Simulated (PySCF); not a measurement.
**H3HfO3+ (SMILES [OH][Hf+]([OH])[OH]): properties at several levels of theory**

```
quantity                    value                     level  conditions
----------------------  ---------  ------------------------  ----------
highest occupied level  -18.42 eV      HF/def2-TZVPD, PySCF         [1]
highest occupied level  -15.93 eV  M06-2X/def2-TZVPD, PySCF         [2]
highest occupied level  -12.59 eV     PBE/def2-TZVPD, PySCF         [1]
orbital gap              13.18 eV      HF/def2-TZVPD, PySCF         [1]
orbital gap               8.65 eV  M06-2X/def2-TZVPD, PySCF         [2]
orbital gap               4.04 eV     PBE/def2-TZVPD, PySCF         [1]
```

[1] gas phase, geometry r2SCAN-D4/def2-SVP. [2] gas phase, geometry PBE-D3(BJ)/def2-SVP.

Levels differ between rows, so values are not all on one footing.
